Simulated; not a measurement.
Input:

Input:
```yaml
crystal:
  lattice:
    - [3.8022838428, 0.0, 0.0]
    - [0.0, 3.8022838428, 0.0]
    - [0.0, 0.0, 4.6812071212]
  atoms:
    - { symbol: C, position: [0.9242934695, 0.0757065305, 0.25] }
    - { symbol: C, position: [0.4242934695, 0.4242934695, 0.0] }
    - { symbol: C, position: [0.0757065305, 0.9242934695, 0.75] }
    - { symbol: C, position: [0.5757065305, 0.5757065305, 0.5] }
    - { symbol: C, position: [0.3791290713, 0.8332911781, 0.9664155334] }
    - { symbol: C, position: [0.6667088219, 0.8791290713, 0.7164155334] }
    - { symbol: C, position: [0.6208709287, 0.1667088219, 0.4664155334] }
    - { symbol: C, position: [0.3332911781, 0.1208709287, 0.2164155334] }
    - { symbol: C, position: [0.8791290713, 0.6667088219, 0.2835844666] }
    - { symbol: C, position: [0.1667088219, 0.6208709287, 0.5335844666] }
    - { symbol: C, position: [0.1208709287, 0.3332911781, 0.7835844666] }
    - { symbol: C, position: [0.8332911781, 0.3791290713, 0.0335844666] }
kpoints:
  mp_grid: { grid: [7, 7, 6] }
basis: { xc_grid: 2 }
hamiltonian:
  xc: pbe
  pseudopotentials: { paw: { folder: ./paw }, kind: paw }
scf:
  occupations: { method: gaussian, width: 0.01 }
relax:
  f_tol: 0.01
  max_steps: 60
  cell: { stress_tol: 0.03 }
output: { eigenvalues: true }
```

Output (shortened):

```
Pseudopotential: C, paw, valence charge 4
Functional definition: PBE
Crystal: 12 atoms, lattice volume = 67.678 Å³
Basis set: ecut = 420 eV, 1311 PW (Γ), exchange–correlation on 54×54×64 points (8 copies of the dense FFT grid, shifted against one another)
Bands: 36, of which v1, the nominal top of the filled ones, is band 24 counted from 1 (23 counted from 0)
Symmetry: 8 space group operations
Space group: P43212 (ITA 96), of the structure as read, at distance tolerance 4.1e-5 Å
k-points: 40 of 294 (time reversal used)
SCF iter   1: F=—  HF=-3000.965332 eV  |F-HF|=—  |Δ(HF+E_count)|=         —  Δρ=1.21e-1  dr2=6.33e0  ethr=3.10e-3  ⟨swp⟩=5.2  Hψ=5951  notcnv=0  defer=38
preconditioner: auto → Resta (q_TF=auto, 2.576 Å⁻¹)
SCF iter   2: F=—  HF=-2999.595961 eV  |F-HF|=—  |Δ(HF+E_count)|=    1.37e0  Δρ=6.74e-2  dr2=1.96e0  ethr=3.10e-3  ⟨swp⟩=3.0  Hψ=2966  notcnv=0  defer=225
SCF iter   3: F=—  HF=-2999.032698 eV  |F-HF|=—  |Δ(HF+E_count)|=   5.63e-1  Δρ=5.75e-3  dr2=1.19e-2  ethr=3.10e-3  ⟨swp⟩=2.4  Hψ=2267  notcnv=0  defer=225
SCF iter   4: F=—  HF=-2999.038992 eV  |F-HF|=—  |Δ(HF+E_count)|=   6.29e-3  Δρ=2.03e-3  dr2=1.40e-3  ethr=2.47e-5  ⟨swp⟩=2.0  Hψ=2438  notcnv=0  defer=225
SCF iter   5: F=—  HF=-2999.039853 eV  |F-HF|=—  |Δ(HF+E_count)|=   8.61e-4  Δρ=2.65e-4  dr2=2.49e-5  ethr=2.92e-6  ⟨swp⟩=2.1  Hψ=2290  notcnv=0  defer=225
SCF iter   6: F=—  HF=-2999.039953 eV  |F-HF|=—  |Δ(HF+E_count)|=   9.97e-5  Δρ=4.89e-5  dr2=8.02e-7  ethr=5.18e-8  ⟨swp⟩=2.0  Hψ=2346  notcnv=0  defer=225
SCF iter   7: F=-2999.039953 eV  HF=-2999.039953 eV  |F-HF|=9.25e-9  |Δ(HF+E_count)|=   6.43e-7  Δρ=5.67e-6  dr2=1.04e-8  ethr=2.08e-10  ⟨swp⟩=12.4  Hψ=7533  notcnv=0
SCF 1 converged in 7 iterations: F = -2999.039953 eV  dr2 = 1.04e-8
relax step   1: F+E_penalty+E_count = -2999.03995328 eV  Δ(F+E_penalty+E_count) = +0.000e0 eV  max|allowed force component| = 6.299e-4 eV/Å  Δτ_max = 0.0000 Å  P = +0.007 GPa  Ω = 67.678 Å³  (7 SCF iters, dr2 threshold 1.00e-7 eV, accepted)
Crystal: 12 atoms, lattice volume = 67.678 Å³
iter 1 solved again at ethr=2.57e-8 eV; its pass at ethr=3.10e-3 eV (dr2=1.23e-5 eV) is discarded
SCF iter   1: F=—  HF=-2999.039883 eV  |F-HF|=—  |Δ(HF+E_count)|=         —  Δρ=5.74e-6  dr2=1.06e-8  ethr=2.57e-8  ⟨swp⟩=4.1  Hψ=11009  notcnv=0
preconditioner: auto → Resta (q_TF=auto, 2.576 Å⁻¹)
SCF iter   2: F=—  HF=-2999.039953 eV  |F-HF|=—  |Δ(HF+E_count)|=   7.04e-5  Δρ=3.48e-6  dr2=4.09e-9  ethr=2.21e-11  ⟨swp⟩=3.0  Hψ=2549  notcnv=0
SCF iter   3: F=—  HF=-2999.039953 eV  |F-HF|=—  |Δ(HF+E_count)|=   3.89e-9  Δρ=4.71e-7  dr2=4.82e-11  ethr=8.52e-12  ⟨swp⟩=2.5  Hψ=2293  notcnv=0
SCF iter   4: F=-2999.039953 eV  HF=-2999.039953 eV  |F-HF|=2.14e-11  |Δ(HF+E_count)|=  7.78e-11  Δρ=2.13e-7  dr2=6.62e-12  ethr=1.00e-12  ⟨swp⟩=4.4  Hψ=3981  notcnv=0
SCF 2 converged in 4 iterations: F = -2999.039953 eV  dr2 = 6.62e-12
relax step   2: F+E_penalty+E_count = -2999.03995328 eV  Δ(F+E_penalty+E_count) = -1.082e-9 eV  max|allowed force component| = 6.300e-4 eV/Å  Δτ_max = 0.0000 Å  P = +0.007 GPa  Ω = 67.678 Å³  stress off target by 1.66e-2 GPa  SCF on the basis re-selected at …
basis re-selected at this cell: Δ(F+E_penalty+E_count) = -1.082e-9 eV, ΔP = +0.000 GPa vs the last step
the relaxation is at rest under the 8 symmetry operations that the run kept from its start: a minimum is not shown …
SCF converged after 4 iterations
Stability not checked: this state was not tested for a lower state beside it, because too few of the mixer's solves of this state at the end of the SCF gave a …
Free energy (F): -2999.039953 eV
Harris-Foulkes:  -2999.039953 eV  (|F-HF|=2.14e-11)
Internal energy: -2999.039953 eV  (E = F + TS)
E sigma→0 (E₀):  -2999.039953 eV
Fermi energy:    14.833911 eV
--- Per-component energies (eV) ---
  E_band       = 228.115453
  E_kinetic    = 1059.722993
  E_local      = -603.452261  (includes V_loc(G=0)·N_el)
  E_nonlocal   = 277.731732
  E_hartree    = 142.756138
  E_xc         = -568.718598
  E_vxc        = -702.373922  (∫ρ·V_xc dr)
  E_paw        = -1196.808788  (= ΣΔE_a)
  E_vpaw       = -89.025578  (= ΣTr[D̂ρ^β])
  E_aug_tail   = 0.000217  (compensation charges beyond the density's cutoff)
  E_ewald      = -2110.271387
  E_smearing   =  0.000000  (= −TS)
  E_closure    =  0.000000  (closes the sum)
  Σ components = -2999.039953   (vs F -2999.039953, Δ=0.00e0)
  [band-id]    e_kinetic+e_local+e_nonlocal+2·e_hartree+e_vxc+e_vpaw+e_augmentation_tail = 228.115459   (vs E_band 228.115453, Δ=5.56e-6)
--- Forces (eV/Å), atoms counted from 1 ---
  atom   1  C      0.00005800    -0.00005800     0.00000000
  atom   2  C      0.00005800     0.00005800     0.00000000
  atom   3  C     -0.00005800     0.00005800     0.00000000
  atom   4  C     -0.00005800    -0.00005800     0.00000000
  atom   5  C      0.00063004    -0.00024115    -0.00046835
  atom   6  C      0.00024115     0.00063004    -0.00046835
  atom   7  C     -0.00063004     0.00024115    -0.00046835
  atom   8  C     -0.00024115    -0.00063004    -0.00046835
  atom   9  C      0.00063004     0.00024115     0.00046835
  atom  10  C      0.00024115    -0.00063004     0.00046835
  atom  11  C     -0.00063004    -0.00024115     0.00046835
  atom  12  C     -0.00024115     0.00063004     0.00046835
  max |Σ_I F_I| component: 9.02e-17 eV/Å
--- Stress (GPa, compression-positive) ---
        0.002542       0.000000       0.000000
        0.000000       0.002542       0.000000
        0.000000       0.000000       0.016600
  P = ⅓ Tr σ = 0.0072 GPa (0.072 kbar)
--- Band table (eV; the first three rows and the last of 40) ---
  k-point 0: bands = ["-8.2551", "-3.4059", "-3.4059", "-0.4272", "-0.0569", "0.4265", "0.4265", "4.0307", "4.0454", "4.0454", "4.3328", "5.3277", "5.4613", "6.1159", "6.1159", "7.4988", "8.2043", "8.2043", "8.5117", "8.8031", "10.4759", "10.6837", "10.6837", …
  k-point 1: bands = ["-8.1100", "-4.7800", "-1.9926", "-0.3150", "0.0454", "0.3865", "0.7049", "2.8946", "3.5899", "3.6644", "4.1667", "5.3405", "6.3175", "6.6258", "6.8367", "7.5530", "7.9723", "8.2608", "8.4859", "9.1117", "10.4758", "10.4838", "10.6705", …
  k-point 2: bands = ["-7.6771", "-5.9878", "-0.7214", "-0.0077", "0.3112", "0.5216", "0.9215", "1.6980", "2.9339", "3.1761", "3.5073", "5.5810", "6.9190", "7.4254", "7.5461", "7.5559", "7.7441", "8.3756", "8.9902", "9.3244", "10.2674", "10.6123", "10.6995", …
  k-point 39: bands = ["-4.5124", "-4.5124", "-3.5002", "-3.5002", "-1.7481", "-1.7481", "-0.7904", "-0.7904", "6.1975", "6.1975", "6.8839", "6.8839", "7.4201", "7.4201", "8.0251", "8.0251", "9.3977", "9.3977", "9.9332", "9.9332", "10.4800", "10.4800", …
--- Relaxed structure (1 steps of the walk, 1 accepted, 1 SCFs on fresh bases) ---
  F+E_penalty+E_count = -2999.03995328 eV   max|allowed force component| = 6.300e-4 eV/Å   (the final SCF, on the basis selected at the relaxed cell)
  cell:  # Å, volume = 67.6779 Å³
    - [3.8022838428, 0.0, 0.0]
    - [0.0, 3.8022838428, 0.0]
    - [0.0, 0.0, 4.6812071212]
  atoms:
    - { symbol: C, position: [0.9242934695000001, 0.0757065305, 0.24999999999999997] }
    - { symbol: C, position: [0.4242934695, 0.4242934695, 0.0] }
    - { symbol: C, position: [0.0757065305, 0.9242934695000001, 0.7499999999999999] }
    - { symbol: C, position: [0.5757065305, 0.5757065305, 0.49999999999999994] }
    - { symbol: C, position: [0.3791290713, 0.8332911781, 0.9664155333999999] }
    - { symbol: C, position: [0.6667088219, 0.8791290713000001, 0.7164155333999999] }
    - { symbol: C, position: [0.6208709287, 0.1667088219, 0.46641553339999997] }
    - { symbol: C, position: [0.3332911781, 0.1208709287, 0.21641553339999997] }
    - { symbol: C, position: [0.8791290713000001, 0.6667088219, 0.2835844666] }
    - { symbol: C, position: [0.1667088219, 0.6208709287, 0.5335844666] }
    - { symbol: C, position: [0.1208709287, 0.3332911781, 0.7835844666] }
    - { symbol: C, position: [0.8332911781, 0.3791290713, 0.0335844666] }
```

Cost: very roughly 30 core-seconds on shared cores.

Space group P4_32_12. The start of the workflow was typed in or built on a structure type; neither database checked (COD, Materials Project) lists it. It is not the phase usual at ambient conditions (space group No. 194, 227). Symmetry was held in the PBE relaxation; whether a distortion lowers the energy is not shown.

Potentials: the earlier of the program's two PAW sets.

The program is a plane-wave DFT code.
